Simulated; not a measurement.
**RaH2 (AlB2-type structure)**

Level of theory: DFT, PBEsol, scalar-relativistic, no spin polarisation; plane waves to 600 eV with PAW datasets, Γ-centred 8×8×8 mesh, 0.05 eV Gaussian smearing; PAW files: the program's generated set soft_2.

```cif
data_structure
_symmetry_space_group_name_H-M 'P6/mmm'
_symmetry_Int_Tables_number 191
_cell_length_a 4.3650
_cell_length_b 4.3650
_cell_length_c 3.6327
_cell_angle_alpha 90.000
_cell_angle_beta 90.000
_cell_angle_gamma 120.000
_cell_volume 59.94
loop_
_atom_site_label
_atom_site_type_symbol
_atom_site_symmetry_multiplicity
_atom_site_Wyckoff_symbol
_atom_site_fract_x
_atom_site_fract_y
_atom_site_fract_z
_atom_site_occupancy
Ra1 Ra 1 a 0.00000 0.00000 0.00000 1
H1 H 2 d 0.33333 0.66667 0.50000 1
```

The cell came from substitution into a structure type; no database entry of this phase was matched, which doesn't show that none exists.

The pressure at this geometry is -5.4 GPa.

**Question.** Which orbitals carry the states at the Fermi level, and how many states are there?

**Answer.** The filled and empty bands only just touch, so this is a zero-gap or semimetallic case rather than a good metal. Within 0.1 eV of it: H 1s 65 %, Ra 7s 35 % (shares among the projected shells; no valence p shell of Ra is among them). The density of states at the Fermi level is about 0.16 states/eV per cell, averaged over 0.3 eV.

Density of states (tetrahedra, averaged over 0.5 eV; states/eV per cell of 3 atoms; energy in eV from the Fermi level; projections on Löwdin-orthogonalised atomic orbitals, summed over sites):

```csv
E,total,H 1s,Ra 7s,Ra 6p
-5.60,0.02,0.01,0.01,0.00
-5.10,0.14,0.06,0.07,0.01
-4.60,0.28,0.14,0.11,0.02
-4.10,0.68,0.43,0.17,0.04
-3.60,2.12,1.69,0.23,0.09
-3.10,0.74,0.58,0.09,0.03
-2.60,1.30,1.12,0.04,0.03
-2.10,1.06,0.89,0.03,0.01
-1.60,0.72,0.61,0.01,0.00
-1.10,0.45,0.37,0.00,0.00
-0.60,0.32,0.26,0.02,0.00
-0.10,0.22,0.13,0.07,0.00
0.40,0.52,0.09,0.22,0.00
0.90,1.16,0.07,0.34,0.01
1.40,1.22,0.07,0.35,0.01
1.90,1.17,0.04,0.22,0.01
2.40,1.89,0.05,0.13,0.00
2.90,2.93,0.11,0.22,0.01
```

Formal charges Ra²⁺, H⁻ balance and leave closed shells on every ion, yet the run finds no gap: the anions' valence bands overlap the cations' empty bands. Semilocal functionals make gaps too small, by up to about 1 eV in such compounds, so the real crystal may have a narrow gap or be a semimetal.

No spin–orbit coupling, a notable omission for heavy elements.

The PBEsol single point behind this (3 atoms in its input) needed 4.9 s of wall time on 4 threads (processor not recorded). The program was a development build.
